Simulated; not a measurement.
hypothetical SiSe2 (2H-MoS2 type, space group P6_3/mmc)

```
SiSe2
1.0
    3.47744     0.00000     0.00000
   -1.73872     3.01155     0.00000
    0.00000     0.00000    11.28978
Si Se
2 4
Direct
  0.33333   0.66667   0.25000
  0.66667   0.33333   0.75000
  0.33333   0.66667   0.61060
  0.66667   0.33333   0.11060
  0.66667   0.33333   0.38940
  0.33333   0.66667   0.88940
```

Two coordinates are scanned: the volume, and the ratio of the stretch along z (the conventional c axis) to the stretch across it. Atoms keep their fractional coordinates.

The numbers are results of PBE-D3(BJ) (plane waves to 420 eV, PAW, scalar-relativistic), not measurements. k mesh 15×15×4 (Γ-centred), Fermi-Dirac smearing 0.05 eV. Energies are smeared free energies. As the atoms are clamped, bonds stretch with the cell, which overstates energies and stresses. With partly filled bands, the response to shear is sensitive to the k mesh, so small differences along c/a are uncertain. SiSe2 was placed on the 2H-MoS2 prototype; in this space group it isn't among the measured cells at hand, so it is a hypothetical phase, unless it forms under other conditions; the measured ambient cells at hand have space group No. 72. SiSe2 was relaxed with its symmetry unable to fall. The zero of ΔE is the relaxed starting cell.

What ΔE (eV/atom) does the calculation give at all points of the grid V/V₀ = 0.920, 0.947, 0.973, 1.000, 1.027, 1.053, 1.080 by (c/a)/(c/a)₀ = 0.960, 0.973, 0.987, 1.000, 1.013, 1.027, 1.040?

ΔE (eV/atom), with V/V₀ across and (c/a)/(c/a)₀ down:

```tsv
(c/a)/(c/a)₀ \ V/V₀	0.920	0.947	0.973	1.000	1.027	1.053	1.080
0.960	0.055	0.031	0.017	0.010	0.011	0.019	0.031
0.973	0.047	0.024	0.010	0.005	0.007	0.015	0.028
0.987	0.041	0.019	0.006	0.002	0.004	0.013	0.027
1.000	0.037	0.016	0.004	0.000	0.003	0.013	0.028
1.013	0.035	0.014	0.003	0.000	0.004	0.014	0.030
1.027	0.035	0.015	0.004	0.002	0.007	0.018	0.034
1.040	0.036	0.017	0.007	0.006	0.011	0.022	0.039
```

(Under strain, the slope of the energy per volume gives the stress and its curvature an elastic modulus.)
